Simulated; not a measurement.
AlN:
```cif
data_AlN
_chemical_formula_sum 'Al1 N1'
_space_group_name_H-M_alt 'P 1'
_space_group_IT_number 1
_cell_length_a 3.09511
_cell_length_b 3.09511
_cell_length_c 3.09511
_cell_angle_alpha 60.000
_cell_angle_beta 60.000
_cell_angle_gamma 60.000
loop_
_space_group_symop_operation_xyz
  'x, y, z'
loop_
_atom_site_label
_atom_site_type_symbol
_atom_site_fract_x
_atom_site_fract_y
_atom_site_fract_z
_atom_site_occupancy
Al1 Al 0.00000 0.00000 0.00000 1
N1 N 0.25000 0.25000 0.25000 1
```

Relaxed with PBEsol.

Question: Decompose the optical modes at the zone centre into irreducible representations, and say which are infrared and Raman allowed.

Answer: Point group -43m: Γ_opt = T2. Infrared: T2. Raman: T2.

Question: Assign frequencies (DFPT, DFT-PBEsol with PAW potentials; without the LO–TO term).

Answer: T2 649 cm⁻¹.

Space group F-43m (zinc blende). Symmetry was held in the PBEsol relaxation; phonons on a q-mesh show no instability.

Potentials: the earlier of the program's two PAW sets. The files were generated under PBE; for other functionals the program regenerates the frozen cores, and for LDA and PBEsol the local potential too.
